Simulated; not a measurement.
Input file for the program:

Input:
```yaml
crystal:
  lattice:
    - [3.4982210025, 0.0, 0.0]
    - [0.0, 3.4982210025, 0.0]
    - [0.0, 0.0, 3.4982210025]
  atoms:
    - { symbol: Sc, position: [0.5, 0.5, 0.5] }
    - { symbol: Hg, position: [0.0, 0.0, 0.0] }
kpoints:
  mp_grid: { grid: [12, 12, 12] }
  band_path:
    path:
      - [[0.0, 0.0, 0.0], [0.0, 0.5, 0.0], [0.5, 0.5, 0.0], [0.0, 0.0, 0.0], [0.5, 0.5, 0.5], [0.0, 0.5, 0.0]]  # Γ-X-M-Γ-R-X
      - [[0.5, 0.5, 0.5], [0.5, 0.5, 0.0]]  # R-M
    npoints: 18
hamiltonian:
  xc: r2scan
  pseudopotentials: { kind: paw }
scf:
  n_extra_bands: 8
  convergence: { dr2_threshold: 0.0000000001 }
  occupations: { method: gaussian, width: 0.1 }
checkpoint: { write: metal.run }
output:
  forces: true
  stress: true
  eigenvalues: true
  cutoff_correction: 700 eV
  dos:
    e_range: [-15.0, 12.0]
    de: 0.05
    nscf_kmesh: { grid: [18, 18, 18] }
    projected: { site_lists: { cell: [Hg, Sc] } }
```

Output (shortened):

```
Pseudopotential: Sc, paw, valence charge 11
Pseudopotential: Hg, paw, valence charge 20
Functional definition: r2SCAN
Crystal: 2 atoms, lattice volume = 42.810 Å³
Basis set: ecut = 500 eV, 1045 PW (Γ), exchange–correlation on 108×108×108 points (64 copies of the dense FFT grid, shifted against one another)
Bands: 24, of which v1, the nominal top of the filled ones, is band 16 counted from 1 (15 counted from 0)
Symmetry: 48 space group operations
Space group: Pm-3m (ITA 221), of the structure as read, at distance tolerance 3.5e-5 Å
k-points: 84 of 1728
SCF iter   1: F=—  HF=-15969.424987 eV  |F-HF|=—  |Δ(HF+E_count)|=         —  Δρ=1.38e-2  dr2=1.35e-1  dr2_τ=9.85e-3  ethr=1.77e-3  ⟨swp⟩=5.1  Hψ=8070  notcnv=0  defer=6
preconditioner: auto → Resta (q_TF=auto, 2.585 Å⁻¹)
SCF iter   2: F=—  HF=-15969.421515 eV  |F-HF|=—  |Δ(HF+E_count)|=   3.47e-3  Δρ=4.04e-3  dr2=8.92e-3  dr2_τ=2.13e-3  ethr=4.35e-4  ⟨swp⟩=2.0  Hψ=3150  notcnv=0  defer=231
SCF iter   3: F=—  HF=-15969.421298 eV  |F-HF|=—  |Δ(HF+E_count)|=   2.17e-4  Δρ=1.91e-3  dr2=9.64e-4  dr2_τ=1.07e-4  ethr=2.88e-5  ⟨swp⟩=1.8  Hψ=2026  notcnv=0  defer=231
SCF iter   4: F=—  HF=-15969.421697 eV  |F-HF|=—  |Δ(HF+E_count)|=   3.98e-4  Δρ=2.52e-4  dr2=3.37e-5  dr2_τ=1.92e-6  ethr=3.11e-6  ⟨swp⟩=3.0  Hψ=3027  notcnv=0  defer=231
SCF iter   5: F=—  HF=-15969.421712 eV  |F-HF|=—  |Δ(HF+E_count)|=   1.52e-5  Δρ=6.31e-5  dr2=8.92e-7  dr2_τ=1.93e-7  ethr=1.09e-7  ⟨swp⟩=2.7  Hψ=2678  notcnv=0  defer=231
SCF iter   6: F=—  HF=-15969.421717 eV  |F-HF|=—  |Δ(HF+E_count)|=   4.99e-6  Δρ=1.57e-5  dr2=8.71e-8  dr2_τ=1.76e-8  ethr=2.88e-9  ⟨swp⟩=2.0  Hψ=3014  notcnv=0  defer=231
SCF iter   7: F=—  HF=-15969.421717 eV  |F-HF|=—  |Δ(HF+E_count)|=   4.76e-8  Δρ=4.93e-6  dr2=9.20e-9  dr2_τ=5.64e-10  ethr=2.81e-10  ⟨swp⟩=2.1  Hψ=2723  notcnv=0  defer=231
SCF iter   8: F=—  HF=-15969.421717 eV  |F-HF|=—  |Δ(HF+E_count)|=   2.52e-8  Δρ=1.37e-6  dr2=7.82e-10  dr2_τ=4.19e-11  ethr=2.97e-11  ⟨swp⟩=2.0  Hψ=2684  notcnv=0  defer=231
SCF iter   9: F=-15969.421717 eV  HF=-15969.421717 eV  |F-HF|=2.91e-11  |Δ(HF+E_count)|=   1.47e-9  Δρ=3.14e-7  dr2=2.52e-11  dr2_τ=2.13e-12  ethr=1.00e-12  ⟨swp⟩=9.5  Hψ=8246  notcnv=0
SCF 1 converged in 9 iterations: F = -15969.421717 eV  dr2 = 2.52e-11
NSCF: frozen V_eff on 110 k-points
NSCF: frozen V_eff on 220 k-points
SCF converged after 9 iterations
Free energy (F): -15969.421717 eV
Harris-Foulkes:  -15969.421717 eV  (|F-HF|=2.91e-11)
Internal energy: -15969.415510 eV  (E = F + TS)
E sigma→0 (E₀):  -15969.418614 eV
Entropy (-TS):   -0.006206 eV (-3.103 meV/atom)
Estimated correction to a cutoff of 700 eV: -0.004879 eV
Fermi energy:    14.413122 eV
--- Per-component energies (eV) ---
  E_band       = -564.487222
  E_kinetic    = 864.816228
  E_local      = -3348.923939  (includes V_loc(G=0)·N_el)
  E_nonlocal   = 151.287052
  E_hartree    = 1375.729156
  E_xc         = -310.561924
  E_vxc        = -435.235233  (∫ρ·V_xc dr)
  E_paw        = -10932.751244  (= ΣΔE_a)
  E_vpaw       = -577.900164  (= ΣTr[D̂ρ^β])
  E_aug_tail   = 0.000366  (compensation charges beyond the density's cutoff)
  E_vtau       = 30.010134  (kinetic-family band-sum trace: ∫τ·v_τ [+ j·A + Jᵃ·Aᵃ] dr)
  E_ewald      = -3768.623786
  E_core_change = -0.387420  (= ΣΔE_core)
  E_smearing   = -0.006206  (= −TS)
  E_closure    = 0.000000  (closes the sum)
  Σ components = -15969.421717   (vs F -15969.421717, Δ=0.00e0)
  [band-id]    e_kinetic+e_local+e_nonlocal+2·e_hartree+e_vxc+e_vpaw+e_augmentation_tail+e_vtau = -564.487244   (vs E_band -564.487222, Δ=-2.19e-5)
--- Forces (eV/Å), atoms counted from 1 ---
  atom   1  Sc     0.00000000     0.00000000     0.00000000
  atom   2  Hg     0.00000000     0.00000000     0.00000000
  max |Σ_I F_I| component: 0.0 eV/Å
--- Stress (GPa, compression-positive) ---
       -0.000914       0.000000       0.000000
        0.000000      -0.000914       0.000000
        0.000000       0.000000      -0.000914
  P = ⅓ Tr σ = -0.0009 GPa (-0.009 kbar)
--- Band table (eV; the first three rows and the last of 84) ---
  k-point 0: bands = ["-103.6188", "-51.3948", "-51.3948", "-51.3948", "-38.0654", "-15.6402", "-15.6402", "-15.6402", "5.3283", "5.9493", "5.9493", "6.8198", "6.8198", "6.8198", "14.7937", "14.7937", "16.8990", "16.8990", "16.8990", "19.3831", "19.3831", …
  k-point 1: bands = ["-103.6189", "-51.3953", "-51.3948", "-51.3948", "-38.0648", "-15.6481", "-15.6397", "-15.6397", "5.4306", "5.9616", "5.9950", "6.8035", "6.8035", "6.8250", "14.7475", "14.7721", "16.6828", "16.6828", "16.8843", "18.8250", "19.7267", …
  k-point 2: bands = ["-103.6189", "-51.3966", "-51.3947", "-51.3947", "-38.0632", "-15.6697", "-15.6383", "-15.6383", "5.6917", "5.9958", "6.1678", "6.7594", "6.7594", "6.8394", "14.4752", "14.7123", "16.2468", "16.2468", "16.8446", "17.8659", "20.5444", …
  k-point 83: bands = ["-103.6186", "-51.4006", "-51.4006", "-51.4006", "-38.0406", "-15.7279", "-15.7279", "-15.7279", "6.1692", "6.1692", "6.1692", "7.3396", "7.3396", "12.4815", "12.4815", "12.4815", "13.4099", "17.4667", "17.4667", "20.0349", "20.0349", …
```

Cost: about 50 core-seconds (a rough figure) on shared cores.

The first step of the workflow began from a Materials Project structure, measured or hypothetical; the Crystallography Open Database files this formula in space group No. 221, but the cells were not matched. Its standing as an ambient phase is unchecked. The r²SCAN relaxation kept the symmetry of its start; its stability against distortions is not shown here. No spin polarisation was allowed. Spin–orbit coupling is left out wherever it is not named.

Potentials: the later of the program's two PAW sets.

The program is a plane-wave DFT code.
